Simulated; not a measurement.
LiAu₄Se₄Cl₄O₁₂: ¹⁹⁷Au nuclear quadrupole resonance

Cell: a computed structure from the Materials Project (it need not be an observed phase).

```
Li Se Au Cl O
1.0
     4.48472    0.00000    0.00000
    -0.65233   10.11290    0.00000
    -0.08411   -1.74983   10.86014
Li Se Au Cl O
1 4 4 4 12
Direct
  0.03416 0.36943 0.45900
  0.28514 0.85923 0.72901
  0.79673 0.70939 0.08652
  0.21126 0.29450 0.91041
  0.73600 0.12250 0.27129
  0.99103 0.57300 0.80551
  0.01980 0.99913 0.99599
  0.99377 0.42474 0.19464
  0.02415 0.99426 0.49783
  0.68762 0.50151 0.36182
  0.30526 0.49391 0.64363
  0.77157 0.18994 0.55614
  0.28673 0.80683 0.44273
  0.35733 0.94451 0.87683
  0.30537 0.35928 0.06269
  0.96678 0.75464 0.74483
  0.93752 0.16744 0.92228
  0.93295 0.39266 0.86641
  0.08729 0.82657 0.06578
  0.68524 0.63852 0.93689
  0.02481 0.25244 0.27959
  0.08964 0.98775 0.67883
  0.05817 0.60505 0.13043
  0.68762 0.05651 0.11820
  0.96021 0.00126 0.31510
```

Sites (sets of like atoms) are named by element and the number of their first atom in this list.

All values are calculated (DFT, r2SCAN, plane waves and PAW, scalar-relativistic, 500 eV cutoff, Γ-centred 8×4×3 k-points, Fermi–Dirac smearing 0.05 eV), not measured.

¹⁹⁷Au: I = 3/2, Q = 547.0 mb (year-2017 value). Static lattice, zero field.

(1) At which frequencies do the ¹⁹⁷Au NQR lines lie?

Answers

(1) For I = 3/2 there is one line, ν = (|C_Q|/2)(1 + η²/3)^½.

| site | atoms | V_zz (10²¹ V/m²) | C_Q (MHz) | η | line frequencies (MHz) |
| --- | --- | --- | --- | --- | --- |
| Au6 | 6 | 2.45 | 32.4 | 0.72 | 17.5 |
| Au7 | 7 | -4.36 | -57.7 | 0.52 | 30.1 |
| Au8 | 8 | -6.65 | -87.9 | 0.72 | 47.6 |
| Au9 | 9 | -5.20 | -68.8 | 0.50 | 35.8 |

At this cell the principal stresses reach 5 GPa in size with r2SCAN, which can matter for small gradients. The largest force is 1.1 eV/Å, so the atoms aren't at the calculated equilibrium and relaxing them would move these values. The run finds no gap above 0.1 eV (a metal, or nearly one), so the gradients can move by 10 % or more with the k-mesh. Spin–orbit coupling is left out, which by the program's warning shifts gradients at and beside heavy atoms such as Au by some per cent, and by up to a factor of two. With these PAW files V_zz is typically within 2 to 3 % of all-electron values, but misses above 10 % occur on Au.

Run time: the run behind this (25 atoms in its input) took 20 min of wall time on 2 threads of Arm Neoverse N1, with a peak memory of 3.9 GiB. Launch command: `dft run input.yaml --threads 2 --pin off --max-ram 5120MiB --backend cpu --events-out ev --progress --plain --runs-dir out`. The host was shared with other jobs. The program was a development build.
